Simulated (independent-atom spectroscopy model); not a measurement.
Calculated thin-foil intensities (RBEB ionisation, xraylib yields and rates) for an ideal detector. Only a fixed set of main lines is modelled (Kα, Kβ; from Sc Lℓ, Lη, Lα, Lβ1-4,6,15, Lγ1-3; from Gd Mα and Mβ, which are rough), and Siegbahn partners within 80 eV are merged at their weighted mean. Lines under 0.5 % are left out. Conditions: 300 keV beam, spectrum up to 20 keV.

Question: Every element of the compound shows at least one peak. Which elements are present, and in what ratio?

```
energy (keV)  relative intensity
       0.277                39.2
       1.293                 3.4
       1.339                 1.3
       1.481                79.5
       1.526                34.2
       1.598                 4.6
       4.289                 3.9
       4.730                 1.2
       4.838               100.0
       5.263                44.4
       5.276                 6.8
       5.363                10.3
       5.434                0.89
       5.613                16.2
       6.054                 7.4
       6.335                 4.0
      11.908                60.3
      13.290                 9.2
      13.469                0.69
```

In this model the signal per atom, relative to the largest, is 0.370 for the peak at 0.277, 1.00 for the peak at 1.481, 0.943 for the peak at 4.838.

Answer: Ce₄C₄Br₃. Assignments: 0.277 C Kα1,2, 1.293 Br Lℓ, 1.339 Br Lη, 1.481 Br Lα1,2, 1.526 Br Lβ1, 1.598 Br Lβ3,4, 4.289 Ce Lℓ, 4.730 Ce Lη, 4.838 Ce Lα1,2, 5.263 Ce Lβ1, 5.276 Ce Lβ4, 5.363 Ce Lβ3, 5.434 Ce Lβ6, 5.613 Ce Lβ2,15, 6.054 Ce Lγ1, 6.335 Ce Lγ2,3, 11.908 Br Kα1,2, 13.290 Br Kβ1,3, 13.469 Br Kβ2. Intensity over signal per atom gives C 39.2/0.370 ≈ 110, Br 79.5/1.00 ≈ 80, Ce 100.0/0.943 ≈ 110, in the ratio 4 : 3 : 4.
